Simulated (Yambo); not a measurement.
Material: a free-standing MoS2 monolayer (symmetry Amm2, slab cell 16.1 Å high) under uniaxial strain of +4 % along x, the other axes held; a = 3.2666 Å, b = 3.1729 Å, c = 16.1000 Å, α = β = 90.00°, γ = 120.98° (3 atoms in the cell). The PBEsol cell relaxed from Materials Project entry mp-1434 was given a uniaxial strain of +4 % along x, the other axes held, and the atoms were relaxed again, with the Coulomb interaction truncated along z.

With norm-conserving PBEsol (Quantum ESPRESSO, 80 Ry, no spin-orbit coupling), the gap between the mesh's edge points (Γ → (0.333, 0.333)) is 1.394 eV.

**Question.** Estimate the G0W0 gap between the same points from Yambo (6×6×1 Γ-centred k mesh, bands 2 to 131 and a 8 Ry block in the screening, 131 bands in G with the Bruneval-Gonze terminator, plasmon pole fitted at 27.2 eV, slab-truncated Coulomb interaction, stochastic integration of W near q = 0).

**Answer.** The correction is 0.908 eV, giving 2.302 eV, 1.7 times the PBEsol value.  Convergence of the G0W0 settings was not tested. Spin-orbit splittings are left out.
